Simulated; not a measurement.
# Property card for NiO

NiO:
```yaml
crystal:
  lattice:
    - [1.47461, 0.85137, 4.79524]
    - [-1.47461, 0.85137, 4.79524]
    - [0.00000, -1.70273, 4.79524]
  atoms:
    - { symbol: Ni, position: [0.00000, 0.00000, 0.00000] }
    - { symbol: O, position: [0.75000, 0.75000, 0.75000] }
    - { symbol: Ni, position: [0.50000, 0.50000, 0.50000] }
    - { symbol: O, position: [0.25000, 0.25000, 0.25000] }
```
The run is spin-polarised; directions of the spins, atom by atom: ↑ 0 ↓ 0.

Space group R-3m (No. 166), nearly rock salt; conventional cell a = 2.9492 Å, b = 2.9492 Å, c = 7.1929 Å, α = 90.00°, β = 90.00°, γ = 120.00°.

Method: DFT-r²SCAN with PAW potentials. Structure relaxed to zero pressure with the same functional. Other levels are named where they apply.

Cell and energy:

- Volume per atom = 9.03 Å³
- Density = 6.87 g/cm³
- Formation energy from the elements (no fitted shifts) = -1.15 eV/atom

Electronic structure:

- Band gap = 2.39 eV (indirect)
- Valence-band maximum = off the standard path, at k = (0.198, 0.349, 0.349) in fractions of the reciprocal vectors
- Conduction-band minimum = off the standard path, at k = (0.266, 0.266, 0.479) in fractions of the reciprocal vectors
- Direct gap at the conduction-band minimum = 2.61 eV
- Electron effective mass = 0.97, 1.1, 1.2 mₑ (principal values)
- Hole effective mass = 0.77, 0.91, 6.8 mₑ (principal values)

Magnetism:

- Magnetic order = antiferromagnetic
- Net moment = 0.00 μB per atom

Mechanics:

* **Bulk modulus (Birch–Murnaghan fit)**: 217 GPa
* **Pressure derivative B′**: 4.4

Charges:

- Bader charges: Ni +1.25, O -1.25 e

The cell lies within 0.08 Å of space group Fm-3m (rock salt), so the lower symmetry may be a remainder of the relaxation or due to the spin order. The r²SCAN relaxation kept the symmetry of its start, as lowered by the spin order. The final state is antiferromagnetic, chosen from 5 collinear starts compared on coarse meshes (ties went to the first, and starts can fall back to one state), not a proven ground state. Textbook magnetic order: antiferromagnetic. Other orbital occupations within this spin state were not tried. No Hubbard U is applied. Point labels and valley counts follow the cell and symmetry of the run, lower than the named group. The references are the lowest solids computed at this level, not always the standard phases (solids in place of the gases).

Potentials: the earlier of the program's two PAW sets. The files were generated under PBE; for other functionals the program regenerates the frozen cores, and for LDA and PBEsol the local potential too.
